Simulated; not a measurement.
HfO$_{2}$ (fluorite, Fm-3m), PBEsol (plane waves, PAW). The conduction-band minimum lies at X, with 3 equivalent valleys. Second derivatives d²E/dk² of the lowest band at one valley (eV·Å²), along Cartesian directions:

```tsv
direction	d²E/dk²
[100]	6.777
[010]	10.89
[001]	10.89
[110]	8.834
[101]	8.834
[011]	10.89
```

Problem. Find the principal effective masses, the density-of-states mass and the conductivity mass.

Solution. Off-diagonal terms follow from H_xy = H[110] − (H_xx + H_yy)/2, and m*/mₑ = 7.620 eV·Å² over each eigenvalue: 0.70, 0.70, 1.1. One valley's DOS mass (m₁m₂m₃)^(1/3) = 0.82, conductivity mass 3/(Σ 1/mᵢ) = 0.80 mₑ.

Problem. What effective density of states Nc follows at 300 K for parabolic valleys?

Solution. Nc = 2.509e19 × 3 × (0.82)^(3/2) ≈ 5.6e19 cm⁻³.

This is a known high-temperature phase of the composition, computed here at zero pressure and temperature. The cell was relaxed with PBEsol under the symmetry of its start; whether a distortion lowers the energy is not shown. No spin polarisation was allowed. Scalar-relativistic: spin–orbit coupling is off unless named, which matters more the heavier the elements.

Potentials: the earlier of the program's two PAW sets. The files were generated under PBE; for other functionals the program regenerates the frozen cores, and for LDA and PBEsol the local potential too.

Edges and masses are those of Kohn–Sham bands, whose gap is no quasiparticle gap.
